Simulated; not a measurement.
**Formation energy of LiAc₃**

The computed numbers are results of PBE, scalar-relativistic (no spin polarisation) in a plane-wave PAW code at 600 eV, 6×6×6 k-mesh, Gaussian smearing of 0.05 eV; PAW files: the program's generated set soft_2.

The chain of runs began from a structure of the Materials Project database, expanded in volume; all values here are this work's own. Such entries can be computed or ordered models and not known phases.

Symmetry: Pm-3m, No. 221, cubic system. Conventional cell: a = 5.451 Å, b = 5.451 Å, c = 5.451 Å, α = 90.00°, β = 90.00°, γ = 90.00°. Ac (site symmetry 4/mmm) has 8 Ac at 3.85 Å and 4 Li at 3.85 Å as nearest neighbours. Li (site symmetry m-3m) is surrounded by 12 Ac at 3.85 Å. (Neighbours are counted to 15 % beyond the shortest distance.)

The elements were computed in their standard states with the same datasets, cutoff and functional (metals past bismuth relaxed, though not below 94.5 % of their measured volumes, the rest of the way estimated from pressure and bulk modulus). Absolute energies hang on the potentials; compare differences alone.

Energy of the relaxed cell (4 atoms, smearing extrapolated to zero): -48307.844 eV. Elements, in eV/atom: Ac -16034.583, Li -204.687.

Q: What is the formation energy?

A: [-48307.844 − (3 × -16034.583 + 1 × -204.687)] / 4 = 0.15 eV/atom, or 14 kJ per mole of atoms.

The value is for 0 K, without zero-point energy. A positive value means that this structure is unstable even against the elements at this level.

The equation of state has an unusual shape (B0′ outside 2.8 to 7.5), so B0 is less sure. No spin–orbit coupling, a notable omission for heavy elements.

Run times: 8 of the runs behind this (PBE single point; inputs of 4 atoms) took 27 s to 2 min of wall time each (median 31 s), on 2 threads (processor not recorded). The program was a development build.
